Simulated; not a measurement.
Geometry optimisation: input, command and trajectory.

```yaml
crystal:
  lattice:
    - [0.0, 0.0, -5.3577598014]
    - [-5.1570912808, -2.9774480393, 0.0]
    - [0.0, 5.9548960784, 0.0]
  atoms:
    - { symbol: Ga, position: [0.75, 0.6666666667, 0.6666666667] }
    - { symbol: Tl, position: [0.75, 1.0, 0.3333333333] }
    - { symbol: Tl, position: [0.75, 0.3333333333, 1.0] }
    - { symbol: Tl, position: [0.25, 0.3333333333, 0.3333333333] }
    - { symbol: Tl, position: [0.25, 0.6666666667, 1.0] }
    - { symbol: Tl, position: [0.25, 1.0, 0.6666666667] }
basis:
  ecutwfc: 420
kpoints:
  mp_grid: { grid: [8, 9, 9] }
hamiltonian:
  xc: pbe
  dispersion: d3bj
scf:
  occupations: { method: gaussian, width: 0.1 }
output:
  forces: true
  stress: true
  eigenvalues: true
relax:
  adjacent_minimum: "off"
  f_tol: 0.015
  max_steps: 60
  cell: { stress_tol: 0.15 }
```

```bash
dft run input.yaml --threads 1 --pin off --max-ram 2560MiB --backend cpu --events-out ev --progress --plain --runs-dir out
```

The calculation used DFT PBE+D3(BJ), scalar-relativistic, plane waves, PAW.

Of 5 frames 5 are shown, positions in Å and forces in eV/Å; the SCF threshold varies from step to step. Steps run on the plane waves of an earlier cell, with a Pulay correction in the pressure. The basis is chosen afresh for the last frame, the zero of the energies, and at times for earlier ones too; energy and pressure step there, also at an unchanged geometry.

```xyz
6
Lattice="0.0000 0.0000 -5.3578 -5.1571 -2.9774 0.0000 0.0000 5.9549 0.0000" Properties=species:S:1:pos:R:3:forces:R:3 pbc="T T T" step=1 free_energy_over_end_meV_per_atom=5.30 pressure_GPa=0.78
Ga   -3.4381    1.9850   -4.0183    0.0000    0.0000    0.0000
Tl   -5.1571   -0.9925   -4.0183    0.0000    0.0000    0.0000
Tl   -1.7190    4.9624   -4.0183    0.0000    0.0000    0.0000
Tl   -1.7190    0.9925   -1.3394   -0.2145    0.1238    0.0000
Tl   -3.4381    3.9699   -1.3394    0.0000   -0.2477    0.0000
Tl   -5.1571    0.9925   -1.3394    0.2145    0.1238    0.0000
6
Lattice="0.0000 0.0000 -5.4022 -5.1894 -2.9961 0.0000 0.0000 5.9922 0.0000" Properties=species:S:1:pos:R:3:forces:R:3 pbc="T T T" step=2 free_energy_over_end_meV_per_atom=0.30 pressure_GPa=-0.02
Ga   -3.4596    1.9974   -4.0517    0.0000    0.0000    0.0000
Tl   -5.1894   -0.9987   -4.0517    0.0000    0.0000    0.0000
Tl   -1.7298    4.9935   -4.0517    0.0000    0.0000    0.0000
Tl   -1.7840    1.0300   -1.3506    0.0047   -0.0027    0.0000
Tl   -3.4596    3.9322   -1.3506    0.0000    0.0054    0.0000
Tl   -5.1352    1.0300   -1.3506   -0.0047   -0.0027    0.0000
6
Lattice="0.0000 0.0000 -5.3917 -5.1931 -2.9982 0.0000 0.0000 5.9964 0.0000" Properties=species:S:1:pos:R:3:forces:R:3 pbc="T T T" step=3 free_energy_over_end_meV_per_atom=0.24 pressure_GPa=0.00
Ga   -3.4620    1.9988   -4.0438    0.0000    0.0000    0.0000
Tl   -5.1931   -0.9994   -4.0438    0.0000    0.0000    0.0000
Tl   -1.7310    4.9970   -4.0438    0.0000    0.0000    0.0000
Tl   -1.7845    1.0303   -1.3479   -0.0017    0.0010    0.0000
Tl   -3.4620    3.9359   -1.3479    0.0000   -0.0020    0.0000
Tl   -5.1396    1.0303   -1.3479    0.0017    0.0010    0.0000
6
Lattice="0.0000 0.0000 -5.3593 -5.2067 -3.0061 0.0000 0.0000 6.0122 0.0000" Properties=species:S:1:pos:R:3:forces:R:3 pbc="T T T" step=4 free_energy_over_end_meV_per_atom=0.15 pressure_GPa=0.03
Ga   -3.4711    2.0041   -4.0195    0.0000    0.0000    0.0000
Tl   -5.2067   -1.0020   -4.0195    0.0000    0.0000    0.0000
Tl   -1.7356    5.0102   -4.0195    0.0000    0.0000    0.0000
Tl   -1.7911    1.0341   -1.3398   -0.0024    0.0014    0.0000
Tl   -3.4711    3.9440   -1.3398    0.0000   -0.0028    0.0000
Tl   -5.1512    1.0341   -1.3398    0.0024    0.0014    0.0000
6
Lattice="0.0000 0.0000 -5.3593 -5.2067 -3.0061 0.0000 0.0000 6.0122 0.0000" Properties=species:S:1:pos:R:3:forces:R:3 pbc="T T T" step=5 free_energy_over_end_meV_per_atom=0.00 pressure_GPa=0.03
Ga   -3.4711    2.0041   -4.0195    0.0000    0.0000    0.0000
Tl   -5.2067   -1.0020   -4.0195    0.0000    0.0000    0.0000
Tl   -1.7356    5.0102   -4.0195    0.0000    0.0000    0.0000
Tl   -1.7911    1.0341   -1.3398   -0.0025    0.0014    0.0000
Tl   -3.4711    3.9440   -1.3398    0.0000   -0.0028    0.0000
Tl   -5.1512    1.0341   -1.3398    0.0025    0.0014    0.0000
```

The run took 6.9 min on 1 thread of Arm Neoverse N1, on a shared host, peak memory 0.61 GiB.

Spin–orbit coupling is left out, which can shift energies with elements as heavy as these. An atom lies near a switch of its D3 coefficient C6 between reference coordination numbers, so the dispersion energy changes steeply there and can make or shift the minimum.